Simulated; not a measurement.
Computed with DFT PBE, scalar-relativistic, plane waves, PAW. Settings: cutoff 420 eV, Γ-centred meshes spaced at most about 0.3 Å⁻¹ (2π included), Gaussian smearing. No spin polarisation.

The zero of energy is the elements' standard structures at the same level; no fitted shifts are applied.

All energies are static (0 K, no zero-point motion). Kohn–Sham gaps at this level usually fall short of measured ones. The reference form of S is held partly by dispersion forces, which this level lacks.

The competitors are the elements and 16 reference phases of this chemical system (from databases or known types, among them Cd2S, CdS, CdS2, Mg15Cd, Mg2Cd, Mg3Cd, Mg5Cd, Mg7Cd), relaxed at the same level; other known phases may be missing.

Question: Find a crystal containing Mg, Cd and S that lies within 0.1 eV/atom of the hull of database phases or under it, with a gap near 1.5 eV.

Answer: MgCd₂S₃, space group P3m1 (No. 156), at -0.912 eV/atom against the elements, with a gap of 1.53 eV on its mesh. Around Mg lie 4 S at 2.46–2.50 Å; Cd on its first site is surrounded by 4 S at 2.55–2.57 Å; Cd on its second site has 4 S at 2.55–2.56 Å; around S on its first site lie 4 Cd at 2.55–2.56 Å; 2 more sites not described.

```
Mg Cd S
1.0
     4.13921    0.00000    0.00000
    -2.06961    3.58466    0.00000
     0.00000    0.00000   10.12069
Mg Cd S
1 2 3
Direct
  0.00000 0.00000 0.33126
  0.33333 0.66667 0.00527
  0.66667 0.33333 0.66333
  0.66667 0.33333 0.91641
  0.00000 0.00000 0.57478
  0.33333 0.66667 0.25895
```

The lowest competing mixture:

| phase | space group | source | share of atoms | ΔE_f (eV/atom) |
| --- | --- | --- | --- | --- |
| CdS | P6_3mc (No. 186) | COD | 0.6667 | -0.660 |
| MgS | Fm-3m (No. 225) | textbook type | 0.3333 | -1.444 |

The candidate lies 9 meV/atom above it (10 meV/atom from unrounded values). The candidate matches no cell in the subsets of the Crystallography Open Database and the Materials Project at hand. That margin is within the range where metastable phases are often made. Whether it is a true minimum wasn't tested by phonons. The answer needn't be unique; the calculation gave this one.
